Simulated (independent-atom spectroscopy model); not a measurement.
## X-ray reflectivity of BaTiO₃ / Si

Simulated: specular X-ray reflectivity by Parratt recursion with Névot-Croce roughness and Henke factors; no beam divergence or background; θ is the grazing angle of incidence, not 2θ. Photon energy 6930.3 eV; layers from the top.

```
 layer  density (g/cm³)  thickness (nm)  roughness of its top (nm)
BaTiO₃             5.39            20.2                       0.97
    Si             2.33       substrate                       0.25
```

(θ (°), log₁₀ R): (0.100, -0.04), (0.150, -0.06), (0.200, -0.08), (0.250, -0.12), (0.300, -0.19), (0.350, -0.35), (0.400, -0.80), (0.450, -1.54), (0.500, -1.40), (0.550, -1.61), (0.600, -2.30), (0.650, -2.56), (0.700, -2.22), (0.750, -2.32), (0.800, -2.84), (0.850, -3.78), (0.900, -3.06), (0.950, -2.88), (1.000, -3.11), (1.050, -3.89), (1.100, -4.44), (1.150, -3.57), (1.200, -3.47), (1.250, -3.76), (1.300, -4.70), (1.350, -4.67), (1.400, -4.04), (1.450, -3.99), (1.500, -4.29), (1.550, -4.96), (1.600, -4.83), (1.650, -4.46), (1.700, -4.44), (1.750, -4.69), (1.800, -5.06), (1.850, -5.00), (1.900, -4.81), (1.950, -4.82), (2.000, -4.99), (2.050, -5.19)

The reflectivity stays below one half from 0.35° on. Away from its ends the grid shows 7 minima deeper than 0.02 in log₁₀ R, and log₁₀ R is -5.2 at 2.05°.
